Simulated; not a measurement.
MoPt$_{2}$:
Space group Immm (No. 71); a = 2.778 Å, b = 3.975 Å, c = 8.361 Å, α = β = γ = 90.00°

```csv
atom,site,symmetry,x,y,z
Mo,2a,mmm,0.0000,0.0000,0.0000
Pt,4i,mm2,0.0000,0.0000,0.3368
```
(The calculation used a cell of 3 atoms; values per cell refer to that cell.)

Relaxed with PBE.

### Question
Which orbitals make up the states near the Fermi level in plane-wave PAW PBE?

### Answer
Within 0.5 eV of the Fermi level: Mo 4d 52 %, Pt 5d 38 %. Projections are on Löwdin-orthogonalised atomic valence shells; empty p or d shells of many metals are not among them.

### Question
Tabulate the density of states.

### Answer
States/eV per cell of 3 atoms, in 0.25 eV bins, energy from the Fermi level.

| E (eV) | total | Pt 5d | Mo 4d | Pt 6s |
|---|---|---|---|---|
| -7.85 | 0.43 | 0.03 | 0.02 | 0.27 |
| -7.60 | 0.58 | 0.07 | 0.03 | 0.37 |
| -7.35 | 0.72 | 0.13 | 0.07 | 0.41 |
| -7.10 | 1.12 | 0.35 | 0.15 | 0.51 |
| -6.85 | 1.93 | 0.87 | 0.34 | 0.59 |
| -6.60 | 2.42 | 1.28 | 0.47 | 0.57 |
| -6.35 | 3.22 | 2.01 | 0.56 | 0.52 |
| -6.10 | 4.15 | 2.93 | 0.64 | 0.37 |
| -5.85 | 4.65 | 3.46 | 0.66 | 0.24 |
| -5.60 | 4.64 | 3.64 | 0.62 | 0.16 |
| -5.35 | 3.92 | 3.14 | 0.50 | 0.12 |
| -5.10 | 3.30 | 2.74 | 0.40 | 0.06 |
| -4.85 | 3.59 | 3.03 | 0.40 | 0.05 |
| -4.60 | 3.71 | 3.01 | 0.51 | 0.07 |
| -4.35 | 3.56 | 2.87 | 0.48 | 0.08 |
| -4.10 | 3.87 | 3.12 | 0.49 | 0.10 |
| -3.85 | 4.95 | 3.89 | 0.73 | 0.12 |
| -3.60 | 4.91 | 3.85 | 0.72 | 0.13 |
| -3.35 | 4.50 | 3.49 | 0.64 | 0.16 |
| -3.10 | 4.20 | 3.17 | 0.68 | 0.18 |
| -2.85 | 4.41 | 3.10 | 0.95 | 0.21 |
| -2.60 | 3.78 | 2.58 | 0.91 | 0.15 |
| -2.35 | 3.28 | 2.17 | 0.84 | 0.14 |
| -2.10 | 4.23 | 2.58 | 1.33 | 0.17 |
| -1.85 | 4.40 | 2.88 | 1.18 | 0.16 |
| -1.60 | 4.67 | 3.16 | 1.16 | 0.17 |
| -1.35 | 2.70 | 1.72 | 0.72 | 0.12 |
| -1.10 | 3.08 | 1.95 | 0.86 | 0.10 |
| -0.85 | 2.45 | 1.19 | 0.99 | 0.08 |
| -0.60 | 1.88 | 0.77 | 0.87 | 0.05 |
| -0.35 | 1.72 | 0.69 | 0.84 | 0.04 |
| -0.10 | 1.92 | 0.73 | 1.01 | 0.05 |
| 0.15 | 1.91 | 0.73 | 1.01 | 0.04 |
| 0.40 | 1.56 | 0.56 | 0.87 | 0.04 |
| 0.65 | 2.61 | 0.85 | 1.58 | 0.07 |
| 0.90 | 3.74 | 1.20 | 2.34 | 0.08 |
| 1.15 | 4.07 | 1.17 | 2.63 | 0.08 |
| 1.40 | 4.01 | 1.10 | 2.60 | 0.08 |
| 1.65 | 2.76 | 0.68 | 1.79 | 0.11 |
| 1.90 | 2.52 | 0.54 | 1.65 | 0.16 |
| 2.15 | 1.50 | 0.31 | 0.78 | 0.22 |
| 2.40 | 1.18 | 0.22 | 0.52 | 0.21 |
| 2.65 | 1.11 | 0.19 | 0.46 | 0.21 |
| 2.90 | 0.99 | 0.16 | 0.34 | 0.20 |
| 3.15 | 0.91 | 0.13 | 0.26 | 0.20 |
| 3.40 | 0.79 | 0.11 | 0.19 | 0.20 |
| 3.65 | 0.81 | 0.10 | 0.16 | 0.22 |
| 3.90 | 0.84 | 0.09 | 0.15 | 0.24 |
| 4.15 | 0.87 | 0.08 | 0.14 | 0.27 |
| 4.40 | 0.86 | 0.07 | 0.12 | 0.26 |
| 4.65 | 1.06 | 0.06 | 0.20 | 0.28 |

The first step of the workflow began from a Materials Project structure, measured or hypothetical; the Crystallography Open Database files this formula in space group No. 71, but the cells were not matched. Its standing as an ambient phase is unchecked. Symmetry was held in the PBE relaxation; of distortions, only those at the zone centre were tested. The run is not spin-polarised. Axis ratios of metals converge slowly with the k-mesh, so a and c are less sure than the volume. Spin–orbit coupling is left out wherever it is not named.

Potentials: the later of the program's two PAW sets.
